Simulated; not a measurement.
Bi2S3 in space group Pnma (No. 62; Pearson symbol oP20) under volume change, plane-wave PAW LDA, shape and atoms relaxed at each volume.

```tsv
V (Å³/atom)	E − E(relaxed) (meV/atom)	P (GPa)	gap on the k-mesh (eV)
21.378	36.2	6.24	0.89
22.083	___	___	___
22.788	3.3	1.59	1.04
23.492	0.0	0.00	1.10
24.197	2.7	-1.17	1.19
24.902	9.7	-1.97	1.28
25.607	___	___	___
```

Q: What belongs in the gaps?

A: 
- 25.607, E − E(relaxed) (meV/atom): 19.6
- 25.607, P (GPa): -2.48
- 25.607, gap on the k-mesh (eV): 1.27
- 22.083, E − E(relaxed) (meV/atom): 14.7
- 22.083, P (GPa): 3.65
- 22.083, gap on the k-mesh (eV): 0.98

Q: What does a third-order Birch–Murnaghan fit give for V₀, B₀ and B′?

A: V₀ = 23.50 Å³/atom, B₀ = 44.0 GPa, B′ = 9.0.

The LDA relaxation kept the symmetry of its start. A crystal of weakly bound ribbons (stibnite type) computed without a dispersion correction: the cell and the soft elastic constants depend strongly on that. Scalar-relativistic: spin–orbit coupling is off unless named, which matters more the heavier the elements.

Potentials: the later of the program's two PAW sets.
